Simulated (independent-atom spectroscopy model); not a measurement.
Calculated: angle-resolved photoelectron peak ratio of a uniform film on a substrate, with effective attenuation lengths from TPP-2M inelastic mean free paths (nominal band gaps) corrected for elastic scattering by the single-scattering albedo, Dirac-Hartree-Slater cross sections, magic-angle geometry in the dipole approximation. Angles are from the surface normal. Film ZnO (5.49 g/cm³) on GaN (6.15 g/cm³), photon energy 9251.7 eV, peaks Zn 2s (film) and Ga 2s (substrate).

Attenuation lengths: 10.3 nm for the film peak in the film, 10.2 nm for the substrate peak in the film and 9.61 nm in the substrate.

Question: The model is R = R∞·[1 − exp(−d/(L_f cos θ))]/exp(−d/(L_s cos θ)), with L_f and L_s the lengths of the film and substrate peaks in the film, and R∞ = 0.8882 the ratio of the two bulk signals. How thick is the film?

| emission angle (°) | film/substrate ratio |
| --- | --- |
| 0 | 1.72 |
| 10 | 1.77 |
| 20 | 1.91 |
| 30 | 2.20 |
| 40 | 2.75 |
| 45 | 3.21 |
| 50 | 3.88 |
| 55 | 4.96 |

Answer: d = 11 nm. At normal emission 1 − exp(−d/L_f) = 0.657 and exp(−d/L_s) = 0.339, which gives R ≈ 1.72.
